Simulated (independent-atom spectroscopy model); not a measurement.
**X-ray reflectivity of Nb / Al / PbS / InP / GaAs**

Model calculation of the specular X-ray reflectivity by Parratt recursion with Névot-Croce roughness and Henke factors; no beam divergence or background; θ is the grazing angle of incidence, not 2θ. Photon energy 8047.8 eV; layers from the top.

```
layer  density (g/cm³)  thickness (nm)  roughness of its top (nm)
   Nb             8.01            6.14                       0.11
   Al             2.37            12.8                       0.59
  PbS             7.35            23.5                        0.3
  InP             4.41            13.4                       0.42
 GaAs             5.32       substrate                       0.84
```

```
θ (°)  log₁₀ R
 0.07    -0.01
 0.09    -0.01
 0.11    -0.02
 0.13    -0.02
 0.15    -0.02
 0.17    -0.03
 0.19    -0.03
 0.21    -0.04
 0.23    -0.05
 0.25    -0.07
 0.27    -0.13
 0.29    -1.26
 0.31    -0.16
 0.33    -0.11
 0.35    -0.15
 0.37    -0.27
 0.39    -0.45
 0.41    -0.60
 0.43    -0.86
 0.45    -1.06
 0.47    -0.91
 0.49    -0.82
 0.51    -0.89
 0.53    -0.97
 0.55    -0.95
 0.57    -0.99
 0.59    -1.17
 0.61    -1.50
 0.63    -1.79
 0.65    -1.96
 0.67    -2.18
 0.69    -2.48
 0.71    -2.48
 0.73    -2.23
 0.75    -2.10
 0.77    -2.15
 0.79    -2.46
 0.81    -3.01
 0.83    -3.28
 0.85    -3.44
 0.87    -4.59
 0.89    -3.04
 0.91    -2.53
 0.93    -2.36
 0.95    -2.36
 0.97    -2.45
 0.99    -2.51
 1.01    -2.54
 1.03    -2.58
 1.05    -2.70
```

The reflectivity stays below one half from 0.39° on. Away from its ends the grid shows 4 minima deeper than 0.02 in log₁₀ R, and log₁₀ R is -2.7 at 1.05°. Above the critical angle this step would barely resolve the fastest fringes.
